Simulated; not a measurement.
A starting guess for BW2:

```xyz
6
Lattice="4.1991 0.0000 0.0000 0.0000 4.1991 0.0000 0.0000 0.0000 6.4071" Properties=species:S:1:pos:R:3 pbc="T T T"
W      0.0000     0.0000     0.0000
W      2.0995     2.0995     0.0000
W      2.0995     0.0000     1.7299
W      0.0000     2.0995     4.6772
B      2.0995     0.0000     4.4850
B      0.0000     2.0995     1.9221
```

Question: What pressure and largest force component does PBEsol in a plane-wave PAW code find here?

Answer: -33.0 GPa and 0.73 eV/Å.

Question: Cell and atoms are relaxed under the start's symmetry. What changes?

Answer: The volume shrinks by 32.6 % and the energy changes by -1307 meV/atom; space group P4/nmm. Structure at the end of this first relaxation, on a coarse k-mesh:
```xyz
6
Lattice="3.4616 0.0000 0.0000 0.0000 3.4616 0.0000 0.0000 0.0000 6.3547" Properties=species:S:1:pos:R:3 pbc="T T T"
W      0.0000     0.0000     0.0000
W      1.7308     1.7308     0.0000
W      1.7308     0.0000     2.2828
W      0.0000     1.7308     4.0719
B      1.7308     0.0000     4.5893
B      0.0000     1.7308     1.7654
```

A made-up cell: these elements were put on the sites of a structure type; neither database checked (COD, Materials Project) lists it. COD files the formula under space group No. 140. Whether it is the stable phase at ambient conditions was not checked. The PBEsol relaxation kept the symmetry of its start; whether a distortion lowers the energy is not shown. No spin polarisation was allowed. Scalar-relativistic: spin–orbit coupling is off unless named, which matters more the heavier the elements.

Potentials: the earlier of the program's two PAW sets. The files were generated under PBE; for other functionals the program regenerates the frozen cores, and for LDA and PBEsol the local potential too.
